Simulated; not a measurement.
HfO2:
```cif
data_Hf2O4
_chemical_formula_sum 'Hf2 O4'
_space_group_name_H-M_alt 'P 1'
_space_group_IT_number 1
_cell_length_a 4.83893
_cell_length_b 4.83893
_cell_length_c 3.22398
_cell_angle_alpha 90.000
_cell_angle_beta 90.000
_cell_angle_gamma 90.000
loop_
_space_group_symop_operation_xyz
  'x, y, z'
loop_
_atom_site_label
_atom_site_type_symbol
_atom_site_fract_x
_atom_site_fract_y
_atom_site_fract_z
_atom_site_occupancy
Hf1 Hf 0.00000 0.00000 0.00000 1
Hf2 Hf 0.50000 0.50000 0.50000 1
O1 O 0.30552 0.30552 0.00000 1
O2 O 0.80552 0.19448 0.50000 1
O3 O 0.19448 0.80552 0.50000 1
O4 O 0.69448 0.69448 0.00000 1
```

This is the HSE06-relaxed structure.

Task: All from HSE06 in a plane-wave PAW code, unless another level is named. Estimate the band gap.

Result: 5.65 eV (direct).

Task: Predict the valence-band maximum.

Result: at Γ.

Space group P4_2/mnm (rutile). The cell is a constructed one: a structure type filled with these elements; the Crystallography Open Database copy checked does not list it. It is not the phase usual at ambient conditions (monoclinic, space group No. 14). Symmetry was held in the HSE06 relaxation; its stability against distortions is not shown here. No spin polarisation was allowed. The hybrid was solved on a coarse mesh, the path and, where they were found, the r²SCAN edge points; its band edges are the extreme levels among these. Scalar-relativistic: spin–orbit coupling is off unless named, which matters more the heavier the elements.

Potentials: the later of the program's two PAW sets.
